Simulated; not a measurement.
The cell whose phonons are given is a generated cell of BePd: the first start was made by placing the elements on the sites of a structure type, and the end was not matched to a known phase here, so it may be hypothetical.

Phonons of a relaxed structure of BePd by density-functional perturbation theory (low response-accuracy setting, no LO–TO term) at Γ and zone-boundary points with q components 0 or ½ of the primitive reciprocal vectors. These are PBE (plane waves to 420 eV, PAW, scalar-relativistic) values and carry that method's errors. Γ-centred k-mesh 18×18×14, Fermi–Dirac smearing 0.05 eV. The values are rounded to 5 cm⁻¹; in metals and narrow-gap cells they move by 10 % and more with mesh and smearing.

```
BePd
1.0
    1.44905    -4.27800     0.00000
    1.44905     4.27800     0.00000
    0.00000     0.00000     3.68293
Be Pd
2 2
Direct
  0.91905   0.08095   0.25000
  0.08095   0.91905   0.75000
  0.64277   0.35723   0.25000
  0.35723   0.64277   0.75000
```

Space group Cmcm (No. 63), AFLOW prototype AB_oC8_63_c_c (B33, as in CrB).

```csv
q,wavenumbers (cm⁻¹; i marks imaginary)
Γ,"0 (×3), 125, 150, 160, 355, 365, 385, 420, 485, 520"
"S (½, 0, 0)","115 (×2), 125, 130, 175, 195, 365, 405, 410, 435, 475, 535"
"Y (½, ½, 0)","55, 100, 105, 110, 140, 160, 350, 355, 385, 470, 495, 515"
"Z (0, 0, ½)","110 (×2), 115 (×2), 140 (×2), 390 (×2), 410 (×2), 535 (×2)"
```

No instability shows at these points (nothing beyond 15i cm⁻¹, the threshold used here). Other wavevectors were not sampled, so this does not prove stability.

No spin polarisation in the result.
